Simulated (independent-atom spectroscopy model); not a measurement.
**X-ray reflectivity of VO₂ / MgO**

Model calculation of the specular X-ray reflectivity by Parratt recursion with Névot-Croce roughness and Henke factors; no beam divergence or background; θ is the grazing angle of incidence, not 2θ. Photon energy 17479.3 eV; layers from the top.

| layer | density (g/cm³) | thickness (nm) | roughness of its top (nm) |
| --- | --- | --- | --- |
| VO₂ | 4.1 | 1.6 | 0.53 |
| MgO | 3.58 | substrate | 0.31 |

```
θ (°)  log₁₀ R
  0.1    -0.01
 0.15    -1.06
  0.2    -1.82
 0.25    -2.30
  0.3    -2.67
 0.35    -2.97
  0.4    -3.24
 0.45    -3.48
  0.5    -3.71
 0.55    -3.93
  0.6    -4.13
 0.65    -4.34
  0.7    -4.54
 0.75    -4.75
  0.8    -4.96
 0.85    -5.17
  0.9    -5.40
 0.95    -5.63
    1    -5.87
 1.05    -6.12
  1.1    -6.38
 1.15    -6.66
  1.2    -6.96
 1.25    -7.26
  1.3    -7.55
 1.35    -7.81
  1.4    -8.00
 1.45    -8.12
  1.5    -8.20
 1.55    -8.26
  1.6    -8.34
 1.65    -8.42
  1.7    -8.52
 1.75    -8.64
  1.8    -8.77
 1.85    -8.91
```

The reflectivity stays below one half from 0.15° on. Away from its ends the grid shows no minima deeper than 0.02 in log₁₀ R, and log₁₀ R is -8.9 at 1.85°.
